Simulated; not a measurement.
**RaGe3 (TiAl3-type structure)**

Method: PBEsol, scalar-relativistic; no spin polarisation; PAW, 600 eV, Γ-centred 10×10×10 mesh, 0.05 eV Gaussian smearing; PAW files: the program's generated set soft_2.

```
CELL_PARAMETERS angstrom
-2.36963 2.36963 4.51408
2.36963 -2.36963 4.51408
2.36963 2.36963 -4.51408
ATOMIC_POSITIONS crystal
Ra 0.00000 0.00000 0.00000
Ge 0.50000 0.50000 0.00000
Ge 0.75000 0.25000 0.50000
Ge 0.25000 0.75000 0.50000
```

The start was a prototype's sites filled with these elements, not a measured cell.

The cell above was scaled in volume, and shape and atoms were relaxed at each volume within its symmetry. Energies are counted from the cell above.

```
V (Å³/atom)  ΔE (meV/atom)  P from the stress (GPa)
     24.333           5.56                     1.98
     24.840           1.12                     0.87
     25.347           0.00                    -0.12
     25.854           1.81                    -1.00
     26.361           6.26                    -1.79
```

Question: Do the energies and the pressures agree? Compare −ΔE/ΔV between neighbouring points (1 meV/Å³ = 0.1602 GPa) with the mean of their pressures.

Answer: 
```tsv
interval (Å³/atom)	−ΔE/ΔV (GPa)	mean P (GPa)
24.33 to 24.84	1.4	1.4
24.84 to 25.35	0.4	0.4
25.35 to 25.85	-0.6	-0.6
25.85 to 26.36	-1.4	-1.4
```
They differ by 0.02 GPa at most.

Question: What do the two routes give for V0, B0 and B0′?

Answer: A third-order Birch–Murnaghan fit of the energies: V0 = 25.28 Å³/atom, B0 = 47 GPa, B0′ = 4.8. A polynomial of P in ln V, with B = −dP/d ln V at P = 0: V0 = 25.28 Å³/atom, B0 = 47 GPa, B0′ = 4.7.

B0·V0 = 47.1 GPa × 25.28 Å³ = 7.43 eV/atom sets the scale: near the minimum ΔE ≈ ½ B0 V0 x², with x = V/V0 − 1, and a pressure of 0.5 GPa squeezes the volume by about 1 %. At the ends of the curve: x = −3.7 % predicts 5.2 meV/atom and the run gives 5.6; x = +4.3 % predicts 6.8 meV/atom and the run gives 6.3. The curve is steeper than the parabola on the compressed side and flatter on the expanded side: the bulk modulus rises with pressure.

No spin–orbit coupling, a notable omission for heavy elements. The run is a metal.

Wall time of the runs with 4 atoms in the input, where recorded: PBEsol fixed-volume relaxation (4 runs), 19 to 21 s each; PBEsol single point, 29 s. They ran on 4 threads (processor not recorded). The times give a sense of scale, and aren't a controlled comparison. The program was a development build.
